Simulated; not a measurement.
Question: Name crystals whose computed values (PBEsol in a plane-wave PAW code) fall in these windows: B₀ by P(V) fit (GPa) 66 to 86; gap (eV) 6.4 to 9.1; HSE06 gap (eV) 8.6 to 11.

Answer: 

```json
[
 {"crystal": "CaF2, Pnma (Ca on 4c, F on 4c, F on 4c)", "B₀ by P(V) fit (GPa)": "74.2", "gap (eV)": "7.71", "HSE06 gap (eV)": "10.09"},
 {"crystal": "SrF2, fluorite", "B₀ by P(V) fit (GPa)": "72.9", "gap (eV)": "6.90", "HSE06 gap (eV)": "9.12"}
]
```
Others may fit too.

Not the usual ambient phase: CaF2, Pnma (Ca on 4c, F on 4c, F on 4c). All cells were relaxed under the symmetry of their starts (and spin orders); stability against distortions was not tested throughout. Spin–orbit coupling is left out wherever it is not named.

Potentials: the later of the program's two PAW sets.
